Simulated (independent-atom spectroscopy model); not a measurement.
## LiTi₈O₁₆: ion backscattering

Material: LiTi₈O₁₆, density 3.995 g/cm³ (from a DFT-relaxed cell). Calculated for a thin film: kinematic factor at the mean atomic weight, Rutherford cross section in the laboratory frame with L'Ecuyer screening, area = atoms × cross section. Energy loss, isotope splitting and nuclear resonances are left out, resolution is ideal, and atoms about as light as the ion give no peak.

Input settings:

```yaml
task: "rbs"
elements: ["Li", "Ti", "O"]
counts: [1, 8, 16]
density: 3.995   # g/cm^3
ion: "He"
ion_energy: 2.0   # MeV
scattering_angle: 170   # deg
```

Conditions: 2 MeV ⁴He ions, scattering angle 170°.

```tsv
energy (keV)	assignment	relative intensity	kinematic factor	cross section (b/sr)
147	Li	0.11	0.0733	0.00533
725	O	23.7	0.3625	0.0741
1434	Ti	100.0	0.7170	0.626
```
